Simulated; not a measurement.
### Question
Cs (fcc (Cu type), Fm-3m) is relaxed with LDA in a plane-wave PAW code. What lattice parameters of the conventional cell result?

### Answer
a = 7.294 Å.

The workflow started from a Materials Project entry (that database holds measured and hypothetical structures alike); the Crystallography Open Database files this formula in space group No. 225, but the cells were not matched. It is not the phase usual at ambient conditions (space group No. 229). The LDA relaxation kept the symmetry of its start; its stability against distortions is not shown here. Spin–orbit coupling is left out wherever it is not named.

Potentials: the earlier of the program's two PAW sets. The files were generated under PBE; for other functionals the program regenerates the frozen cores, and for LDA and PBEsol the local potential too.
